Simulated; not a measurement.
Input:

MnO2:
```
CELL_PARAMETERS angstrom
      2.82911     0.00000     0.00000
      0.00000     4.50422     0.00000
      0.00000     0.00000     9.18608
ATOMIC_POSITIONS crystal
  Mn 0.50000 0.72531 0.63571
  Mn 0.00000 0.77469 0.36429
  Mn 0.00000 0.22531 0.86429
  Mn 0.50000 0.27469 0.13571
  O  0.50000 0.43976 0.78067
  O  0.00000 0.06024 0.21933
  O  0.00000 0.93976 0.71933
  O  0.50000 0.56024 0.28067
  O  0.50000 0.03935 0.96382
  O  0.00000 0.46065 0.03618
  O  0.00000 0.53935 0.53618
  O  0.50000 0.96065 0.46382
```
The run is spin-polarised.

This is the PBEsol-relaxed structure. Tensor components refer to the Cartesian frame of this cell.

### Question
All from the unnamed program at the PBEsol level (PAW), unless another level is named. Give the magnetic order.

### Answer
antiferromagnetic.

### Question
Predict the electronic dielectric constant ε∞ (DFPT).

### Answer
12.9 (xx), 8.65 (yy), 13.8 (zz).

### Question
Next, the Born charges (a third of the trace)?

### Answer
Mn +4.72, O -2.51 to -2.21 e.

Space group Pnma. The workflow started from a Materials Project entry (that database holds measured and hypothetical structures alike); the Crystallography Open Database files this formula in space group No. 62, but the cells were not matched. It is not the phase usual at ambient conditions (space group No. 136). Symmetry was held in the PBEsol relaxation, as lowered by the spin order; its stability against distortions is not shown here. Magnetic state: antiferromagnetic, chosen from 4 collinear starts compared on coarse meshes (ties went to the first, and starts can fall back to one state), not a proven ground state. No Hubbard U is applied.

Potentials: the later of the program's two PAW sets.
